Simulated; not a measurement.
Re:
Space group P-6m2 (No. 187); a = b = 2.751 Å, c = 17.763 Å, α = β = 90.00°, γ = 120.00°

```csv
atom,site,symmetry,x,y,z
Re,2g,3m.,0.0000,0.0000,0.3750
Re,2h,3m.,0.3333,0.6667,0.2503
Re,2g,3m.,0.0000,0.0000,0.1251
Re,1c,-6m2,0.3333,0.6667,0.0000
Re,1f,-6m2,0.6667,0.3333,0.5000
```

Relaxed with PBEsol.

Which orbitals make up the states near the Fermi level in PBEsol (plane waves, PAW)?

Within 0.5 eV of the Fermi level: Re 5d 88 %, outside the projected shells 6 %. Projections are on Löwdin-orthogonalised atomic valence shells; empty p or d shells of many metals are not among them.

Tabulate the density of states.

States/eV per cell of 8 atoms, in 0.25 eV bins, energy from the Fermi level.

```csv
E (eV),total,Re 5d,Re 6s,Re 5p
-7.85,0.87,0.07,0.74,0.03
-7.60,1.00,0.11,0.82,0.03
-7.35,1.17,0.17,0.93,0.04
-7.10,1.42,0.28,1.06,0.04
-6.85,1.90,0.55,1.26,0.05
-6.60,4.75,2.77,1.84,0.06
-6.35,5.88,3.80,1.93,0.08
-6.10,6.05,4.21,1.70,0.08
-5.85,6.89,5.19,1.55,0.08
-5.60,7.40,5.91,1.35,0.09
-5.35,8.12,6.84,1.14,0.09
-5.10,8.03,7.05,0.84,0.09
-4.85,7.58,6.80,0.63,0.09
-4.60,6.22,5.67,0.42,0.08
-4.35,5.94,5.42,0.38,0.09
-4.10,7.74,7.14,0.40,0.11
-3.85,7.42,6.91,0.31,0.09
-3.60,8.34,7.74,0.34,0.11
-3.35,8.05,7.39,0.40,0.10
-3.10,7.12,6.50,0.38,0.09
-2.85,7.12,6.50,0.37,0.08
-2.60,6.49,5.92,0.35,0.07
-2.35,9.68,8.88,0.45,0.10
-2.10,11.67,10.66,0.57,0.11
-1.85,9.78,8.85,0.54,0.08
-1.60,9.28,8.37,0.55,0.07
-1.35,9.75,8.83,0.55,0.07
-1.10,11.16,10.13,0.60,0.07
-0.85,10.07,8.99,0.60,0.06
-0.60,9.50,8.39,0.56,0.06
-0.35,7.91,6.99,0.42,0.05
-0.10,6.66,5.86,0.33,0.04
0.15,5.29,4.65,0.26,0.02
0.40,5.80,5.16,0.23,0.02
0.65,5.66,5.10,0.20,0.02
0.90,4.61,4.17,0.15,0.01
1.15,5.04,4.59,0.14,0.01
1.40,5.76,5.40,0.13,0.01
1.65,4.62,4.32,0.11,0.01
1.90,5.05,4.82,0.12,0.01
2.15,5.16,4.89,0.15,0.01
2.40,4.83,4.55,0.17,0.01
2.65,5.85,5.53,0.19,0.01
2.90,6.62,6.25,0.23,0.01
```

The start of the workflow was typed in or built on a structure type; neither database checked (COD, Materials Project) lists it. It is not the phase usual at ambient conditions (space group No. 194). The PBEsol relaxation kept the symmetry of its start; whether a distortion lowers the energy is not shown. The run is not spin-polarised. Axis ratios of metals converge slowly with the k-mesh, so a and c are less sure than the volume. Spin–orbit coupling is left out wherever it is not named.

Potentials: the earlier of the program's two PAW sets. The files were generated under PBE; for other functionals the program regenerates the frozen cores, and for LDA and PBEsol the local potential too.
